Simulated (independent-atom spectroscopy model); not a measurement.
Model calculation of the angle-resolved photoelectron peak ratio of a uniform film on a substrate, with effective attenuation lengths from TPP-2M inelastic mean free paths (nominal band gaps) corrected for elastic scattering by the single-scattering albedo, Dirac-Hartree-Slater cross sections, magic-angle geometry in the dipole approximation. Angles are from the surface normal. Film CeO₂ (6.37 g/cm³) on SiC (3.21 g/cm³), photon energy 9251.7 eV, peaks Ce 2p3/2 (film) and Si 1s (substrate).

Attenuation lengths: 4.42 nm for the film peak in the film, 8.50 nm for the substrate peak in the film and 11.2 nm in the substrate.

Question: The model is R = R∞·[1 − exp(−d/(L_f cos θ))]/exp(−d/(L_s cos θ)), with L_f and L_s the lengths of the film and substrate peaks in the film, and R∞ = 2.255 the ratio of the two bulk signals. How thick is the film?

```
emission angle (°)  film/substrate ratio
                 0                 0.246
                10                 0.249
                20                 0.262
                30                 0.284
                40                 0.321
                45                 0.348
                50                 0.383
                55                 0.429
```

Answer: d = 0.48 nm. At normal emission 1 − exp(−d/L_f) = 0.103 and exp(−d/L_s) = 0.945, which gives R ≈ 0.246.
